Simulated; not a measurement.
Computed with DFT PBE, scalar-relativistic, plane waves, PAW. Settings: cutoff 420 eV, Γ-centred meshes spaced at most about 0.3 Å⁻¹, and about 0.25 Å⁻¹ or finer for metals (2π included), Gaussian smearing. No spin polarisation in the final relaxations.

Each of these unrelaxed guesses is relaxed in cell and atoms within its symmetry. A guess keeps its type if space group and coordination stay and the shape of the cell changes little (axis ratios within about 15 %, angles within 6°); the volume may change.

1. TeWS4

```
CELL_PARAMETERS angstrom
3.44995 1.99183 4.38249
-3.44995 1.99183 4.38249
0.00000 -3.98366 4.38249
ATOMIC_POSITIONS crystal
Te 0.98754 0.98754 0.98754
W 0.47255 0.47255 0.47255
S 0.72380 0.45008 0.72380
S 0.72380 0.72380 0.45008
S 0.45008 0.72380 0.72380
S 0.76791 0.76791 0.76791
```

2. BiP6Ru

```
CELL_PARAMETERS angstrom
0.00000 4.49032 4.49032
4.49032 0.00000 4.49032
4.49032 4.49032 0.00000
ATOMIC_POSITIONS crystal
Bi 0.50000 0.50000 0.50000
P 0.12880 0.12880 0.12880
P 0.12880 0.12880 0.61361
P 0.12880 0.61361 0.12880
P 0.61361 0.12880 0.12880
P 0.75000 0.75000 0.75000
P 0.25000 0.25000 0.25000
Ru 0.00000 0.00000 0.00000
```

3. Sr2Ga2O5

```
CELL_PARAMETERS angstrom
4.03552 0.00000 0.00000
0.00000 4.03552 0.00000
0.00000 0.00000 8.05167
ATOMIC_POSITIONS crystal
Sr 0.00000 0.00000 0.00000
Sr 0.00000 0.00000 0.50000
Ga 0.50000 0.50000 0.25663
Ga 0.50000 0.50000 0.74337
O 0.50000 0.00000 0.22090
O 0.50000 0.00000 0.77910
O 0.50000 0.50000 0.50000
O 0.00000 0.50000 0.22090
O 0.00000 0.50000 0.77910
```

Task: Which keep their type?

Result: Guesses 2 and 3 keep their type.

| guess | kept | start group | end group | V start (Å³/atom) | V end | b/a and c/a, end over start | nearest neighbours start | nearest neighbours end |
| --- | --- | --- | --- | --- | --- | --- | --- | --- |
| 1 | no | R3m | R3m | 30.1 | 59.9 | 1.00, 1.58 | S 3, Te 4, W 3 | S 1, Te 1, W 3 |
| 2 | yes | F-43m | F-43m | 22.6 | 28.6 | 1.00, 1.00 | Bi 20, P 2/4/20, Ru 4 | Bi 20, P 2/4/20, Ru 4 |
| 3 | yes | P4/mmm | P4/mmm | 14.6 | 13.2 | 1.00, 1.01 | Ga 5, O 2, Sr 8/12 | Ga 5, O 2, Sr 8/12 |

Neighbours count within 15 % of an atom's shortest distance; end groups are read at 0.02 Å (0.05 Å in metals).

No dispersion correction is applied, so the spacing and binding between layers, chains or molecules are poorly described (TeWS4 R3m). These runs have no spin–orbit coupling, which can matter for Bi, Te and W. Bi and P stand nearly free of neighbours here, and without spin polarisation the energy of such atoms comes out too high. A magnetic state wasn't ruled out in cells without spin, among them TeWS4 R3m. Cells relaxed within their symmetry can be saddle points.

In counts of neighbours, a slash parts the counts of unlike sites.

Time and hardware: 3 of the runs behind this (PBE cell relaxation; inputs of 6 to 9 atoms) took 23 to 75 s of wall time each, on one thread of AMD EPYC 9R45 (Zen 5) or Intel Xeon Platinum 8488C (Sapphire Rapids). Launch command: `dft run input.yaml --threads 1 --pin off --max-ram 2560MiB --backend cpu --events-out ev --progress --plain --runs-dir out`. The hosts were shared, and the program was a development build.
